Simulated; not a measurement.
SiRu:
```yaml
crystal:
  lattice:
    - [4.68995, 0.00000, 0.00000]
    - [0.00000, 4.68995, 0.00000]
    - [0.00000, 0.00000, 4.68995]
  atoms:
    - { symbol: Si, position: [0.16172, 0.33828, 0.66172] }
    - { symbol: Si, position: [0.33828, 0.66172, 0.16172] }
    - { symbol: Si, position: [0.66172, 0.16172, 0.33828] }
    - { symbol: Si, position: [0.83828, 0.83828, 0.83828] }
    - { symbol: Ru, position: [0.86890, 0.63110, 0.36890] }
    - { symbol: Ru, position: [0.63110, 0.36890, 0.86890] }
    - { symbol: Ru, position: [0.36890, 0.86890, 0.63110] }
    - { symbol: Ru, position: [0.13110, 0.13110, 0.13110] }
```

Relaxed with PBEsol. Special points in fractions of this cell's reciprocal vectors: Γ (0.000, 0.000, 0.000); X (0.000, 0.500, 0.000); M (0.500, 0.500, 0.000); R (0.500, 0.500, 0.500); X1 (0.500, 0.000, 0.000).

### Question
List the band energies nearest the valence-band maximum at these points for the unnamed program at the PBEsol with spin–orbit coupling level (PAW).

### Answer
In eV from the valence-band maximum; about four levels below and three above (degenerate sets whole), none deeper than 8.9 eV; points with the same levels are listed once.

| k | below | above |
|---|---|---|
| Γ | -0.33 -0.33 -0.33 -0.33 | 0.96 0.96 1.06 1.06 1.06 1.06 |
| X | -0.22 -0.22 -0.12 -0.12 | 0.22 0.22 0.31 0.31 |
| M | -0.87 -0.87 -0.87 -0.87 | 1.01 1.01 1.01 1.01 |
| R | -1.14 -1.14 -1.14 -1.14 -1.14 -1.14 -0.98 -0.98 | 0.63 0.63 0.68 0.68 0.68 0.68 0.68 0.68 |

Space group P2_13. The PBEsol relaxation kept the symmetry of its start. No spin polarisation was allowed.

Potentials: the earlier of the program's two PAW sets. The files were generated under PBE; for other functionals the program regenerates the frozen cores, and for LDA and PBEsol the local potential too.
